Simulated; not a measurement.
One stationary structure of Ba. Calculation: r2SCAN (plane waves to 500 eV, PAW, scalar-relativistic).

```cif
data_Ba2
_chemical_formula_sum 'Ba2'
_space_group_name_H-M_alt 'P 1'
_space_group_IT_number 1
_cell_length_a 4.51890
_cell_length_b 4.51890
_cell_length_c 7.48890
_cell_angle_alpha 90.000
_cell_angle_beta 90.000
_cell_angle_gamma 120.000
loop_
_space_group_symop_operation_xyz
  'x, y, z'
loop_
_atom_site_label
_atom_site_type_symbol
_atom_site_fract_x
_atom_site_fract_y
_atom_site_fract_z
_atom_site_occupancy
Ba1 Ba 0.66667 0.33333 0.75000 1
Ba2 Ba 0.33333 0.66667 0.25000 1
```

Task: Determine the symmetry and give the standard cell with its independent sites.

Result: Space group P6₃/mmc (No. 194); a = 4.519 Å, b = 4.519 Å, c = 7.489 Å, α = 90.00°, β = 90.00°, γ = 120.00°

```json
[
 {"atom": "Ba", "site": "2c", "symmetry": "-6m2", "x": "0.3333", "y": "0.6667", "z": "0.2500"}
]
```

This is the hcp (Mg type).

```json
{
 "volume_per_atom": "66.22 Å³",
 "band_gap": "zero (metallic)",
 "Density of states at the Fermi level": "about 1.5 states/eV/atom (0.05 eV Fermi–Dirac broadening, 12×12×6 k-mesh)"
}
```

The run was done without spin polarisation.

The run could not lose the symmetry of its start.

The relaxed structure has the type that Ba is known to take under pressure; here it was relaxed at zero pressure, from a generated start.
